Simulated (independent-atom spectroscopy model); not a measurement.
Calculated for a thin film: kinematic factor at the mean atomic weight, Rutherford cross section in the laboratory frame with L'Ecuyer screening, area = atoms × cross section. Energy loss, isotope splitting and nuclear resonances are left out, resolution is ideal, and atoms about as light as the ion give no peak. Conditions: 2 MeV ⁷Li ions, scattering angle 170°.

Problem. Which composition gives this spectrum?

| energy (keV) | relative intensity |
| --- | --- |
| 726 | 8.1 |
| 1525 | 31.2 |
| 1636 | 100.0 |

In this model the signal per atom, relative to the largest, is 0.0542 for the peak at 726, 0.623 for the peak at 1525, 1.00 for the peak at 1636.

A. La₂Si₅Rh₃
B. LaSi₂Rh₃
C. LaSiRh
D. La₂Si₃Rh

Solution. D. Assignments: 726 Si, 1525 Rh, 1636 La. Intensity over signal per atom gives Si 8.1/0.0542 ≈ 150, Rh 31.2/0.623 ≈ 50, La 100.0/1.00 ≈ 100, in the ratio 3 : 1 : 2.
